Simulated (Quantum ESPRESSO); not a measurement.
# Electric field gradients in Li3SbS4

```
CELL_PARAMETERS angstrom
      6.16206     0.00000     0.00000
      0.00000     6.16206     0.00000
      0.00000     0.00000     6.16206
ATOMIC_POSITIONS crystal
  Li 0.00000 0.00000 0.50000
  Li 0.50000 0.00000 0.00000
  Li 0.00000 0.50000 0.00000
  Sb 0.00000 0.00000 0.00000
  S  0.22034 0.22034 0.22034
  S  0.22034 0.77966 0.77966
  S  0.77966 0.77966 0.22034
  S  0.77966 0.22034 0.77966
```
Geometry: a computed entry of the Materials Project; it was not checked against measured cells. It is Li3SbS4 in P-43m; whether this form has been observed was not checked. Stability against distortions was not tested.

Computed: field gradients by a PBE PAW density (pw.x of a modified build of Quantum ESPRESSO, JTH datasets) with the all-electron reconstruction of Petrilli and co-workers, 20 Ha, k-mesh 4×4×4 through Γ.

```
site                  site symmetry  Vzz (10²¹ V/m²)   η_Q       ∣C_Q∣ (MHz)
--------------------  -------------  ---------------  ----  ----------------
Li (atoms 1, 2, 3)             -42m        under 0.2     –  under 0.19 (⁷Li)
Sb (atom 4)                    -43m                0     –         0 (¹²¹Sb)
S (atoms 5, 6, 7, 8)             3m            18.39  0.00        30.1 (³³S)
```

Quadrupole moments taken as inputs (sizes, barn, from the tables of PySCF and pymatgen): ⁷Li 0.0401, ¹²¹Sb 0.543, ³³S 0.0678.

Convention: |Vzz| is the largest principal value, η_Q = (Vxx − Vyy)/Vzz, |C_Q| = |eQVzz/h|. Cores are frozen. Against all-electron runs on small test molecules, this scheme's |Vzz| missed by −3 % on S.
